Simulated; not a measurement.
Na:
```
CELL_PARAMETERS angstrom
      3.64647     0.00000     0.00000
     -1.82324     3.15794     0.00000
      0.00000     0.00000    11.83229
ATOMIC_POSITIONS crystal
  Na 0.00000 0.00000 0.00000
  Na 0.00000 0.00000 0.50000
  Na 0.33333 0.66667 0.25000
  Na 0.66667 0.33333 0.75000
```

Relaxed with PBE+D3(BJ). Special points in fractions of this cell's reciprocal vectors: Γ (0.000, 0.000, 0.000); M (0.500, 0.000, 0.000); K (0.333, 0.333, 0.000); A (0.000, 0.000, 0.500); L (0.500, 0.000, 0.500); H (0.333, 0.333, 0.500).

Problem. List the band energies nearest the Fermi level at these points for PBE+D3(BJ) in a plane-wave PAW code.

Solution. In eV from the Fermi level; about four levels below and three above (degenerate sets whole), none deeper than 8.9 eV; points with the same levels are listed once.

| k | below | above |
|---|---|---|
| Γ | -3.48 -2.38 -2.38 | 0.57 1.07 5.86 5.87 |
| M | – | 0.23 0.31 1.07 |
| K | – | 1.39 1.39 1.56 |
| A | -3.20 -3.20 -1.03 -1.03 | 3.14 3.14 8.96 8.96 |
| L | – | 0.44 0.44 0.64 0.64 |
| H | – | 1.51 1.51 1.78 1.78 |

Space group P6_3/mmc (dhcp (α-La type)). The first step of the workflow began from a Materials Project structure, measured or hypothetical; the Crystallography Open Database files this formula in space group No. 194, but the cells were not matched. It is not the phase usual at ambient conditions (space group No. 229). The PBE+D3(BJ) relaxation kept the symmetry of its start; whether a distortion lowers the energy is not shown. The pairwise dispersion correction was not fitted to metals.

Potentials: the later of the program's two PAW sets.
